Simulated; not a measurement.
Consider the following.

Sn (beta-Sn type, space group I4_1/amd)

```
Sn
1.0
   -2.97350     2.97350     1.60615
    2.97350    -2.97350     1.60615
    2.97350     2.97350    -1.60615
Sn
2
Direct
  0.75000   0.25000   0.50000
  0.00000   0.00000   0.00000
```

In each cell atom 2 (Sn, nearest neighbour Sn at 3.080 Å; its periodic images, 3.21 Å or more away, move with it) moves by s·(0.707, 0.707, 0.000) (along Cartesian [110]), the rest being held.

All values below come from PBE (plane waves to 420 eV, PAW, scalar-relativistic). k mesh 13×13×13 (Γ-centred), Fermi-Dirac smearing 0.05 eV. Energies are smeared free energies. With partly filled bands, energies and forces of such displacements shift with the k mesh and the smearing. Sn was relaxed with its symmetry unable to fall. ΔE is measured from the undisplaced structure.

The scan covers s from -0.920 to 0.920 Å in 11 points.

### Question
Is the energy the same for equal positive and negative displacements?

### Answer
Even: the same for both signs. With its periodic images moving along, the atom's site symmetry in this cell is -4m2.

### Question
What force acts on the atom along the line at s = -0.920 Å?

### Answer
3.45 eV/Å.

### Question
What is the force constant k = d²E/ds² of this move at s = 0?

### Answer
3.14 eV/Å².

### Question
With two atoms in the cell this is the zone-centre optical mode. What wavenumber follows?

### Answer
120 cm⁻¹.

(A displaced cell: forces are minus the slopes of the energy, force constants its curvatures, and phonons follow from these.)
